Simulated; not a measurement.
Ce:
```xyz
1
Lattice="0.0000 2.3192 2.3192 2.3192 0.0000 2.3192 2.3192 2.3192 0.0000" Properties=species:S:1:pos:R:3 pbc="T T T"
Ce     0.0000     0.0000     0.0000
```

Relaxed with r²SCAN+D4. Special points in fractions of this cell's reciprocal vectors: Γ (0.000, 0.000, 0.000); X (0.500, 0.000, 0.500); U (0.625, 0.250, 0.625); K (0.375, 0.375, 0.750); L (0.500, 0.500, 0.500); W (0.500, 0.250, 0.750).

List the band energies nearest the Fermi level at these points for r²SCAN+D4 (plane waves, PAW).

In eV from the Fermi level; about four levels below and three above (degenerate sets whole), none deeper than 8.9 eV; points with the same levels are listed once.

| k | below | above |
|---|---|---|
| Γ | -2.76 -0.42 | 0.40 0.40 0.40 |
| X | -3.41 -2.74 | 0.71 0.77 0.82 0.82 |
| U | -2.54 -0.60 | 0.61 0.67 0.72 |
| L | -2.34 -0.24 | 0.63 0.63 0.76 |
| W | -1.53 0.00 0.00 | 0.35 0.84 0.84 |

Space group Fm-3m (fcc (Cu type)). The r²SCAN+D4 relaxation kept the symmetry of its start. The workflow began spin-polarised and lost its moments. The volume lies over 15 % below that of the usual cell of this phase: another minimum, or an error of the functional. The 4f shell is in the valence. No Hubbard U is applied. The pairwise dispersion correction was not fitted to metals. Spin–orbit coupling is left out wherever it is not named.

Potentials: the later of the program's two PAW sets.
